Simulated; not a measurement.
Consider the following.

Relaxed Al5W (space group P6_322):

```xyz
12
Lattice="4.8400 0.0000 0.0000 -2.4200 4.1915 0.0000 0.0000 0.0000 8.7542" Properties=species:S:1:pos:R:3 pbc="T T T"
Al     0.0000     0.0000     6.5656
Al     0.0000     0.0000     2.1885
Al     0.0000     2.7944     6.5656
Al     2.4200     1.3972     2.1885
Al     0.8186     1.4178     0.0000
Al     4.0214     1.4178     4.3771
Al     3.2028     0.0000     0.0000
Al     1.6014     2.7737     4.3771
Al    -1.6014     2.7737     0.0000
Al     1.6371     0.0000     4.3771
W      0.0000     2.7944     2.1885
W      2.4200     1.3972     6.5656
```

The atoms are displaced by Q × the pattern below (from a DFPT mode at Γ, largest move 1; Q in Å), at fixed cell. It is one choice among 2 degenerate patterns.

| atom | x | y | z |
|---|---|---|---|
| Al1 | 0.000 | -0.667 | 0.000 |
| Al2 | 0.000 | 0.667 | 0.000 |
| Al3 | 0.000 | 0.947 | 0.000 |
| Al4 | 0.000 | -0.947 | 0.000 |
| Al5 | -0.011 | 0.340 | -0.941 |
| Al6 | 0.011 | 0.340 | 0.941 |
| Al7 | 0.577 | 0.000 | 0.000 |
| Al8 | 0.011 | -0.340 | -0.941 |
| Al9 | -0.011 | -0.340 | 0.941 |
| Al10 | -0.577 | 0.000 | 0.000 |
| W11 | 0.000 | 0.061 | 0.000 |
| W12 | 0.000 | -0.061 | 0.000 |

Computed with LDA (plane waves to 420 eV, PAW, scalar-relativistic). k mesh 9×9×5 (Γ-centred), Fermi-Dirac smearing 0.05 eV. E stands for the smeared free energy. With partly filled bands, energies and forces of such displacements shift with the k mesh and the smearing. Al5W is run without spin polarisation. Al5W was relaxed with its symmetry unable to fall. Spin-orbit coupling is left out, though W is heavy. This structure of Al5W comes from the Materials Project and wasn't matched to a measured cell, so whether it has been observed is unchecked. ΔE is measured from the undisplaced structure.

The scan covers Q from -0.280 to 0.280 Å in 13 points.

Question: Which space group does the distorted structure have?

Answer: C222_1 (No. 20), lowered from P6_322.

Question: Is this a single well or a double well?

Answer: A single well with its minimum at or next to zero displacement.

Question: Is the energy the same for displacements of ±0.280 Å, and if not, which side lies higher?

Answer: Not even: the negative side lies higher at ±0.280 Å.

Question: What is the energy change at Q = 0.280 Å?

Answer: 1703 meV/cell.

Question: What harmonic wavenumber does the curvature at Q = 0 give?

Answer: 249 cm⁻¹.

(For displaced atoms, the force is minus the slope of the energy, and its curvature is a force constant, which sets phonon frequencies.)
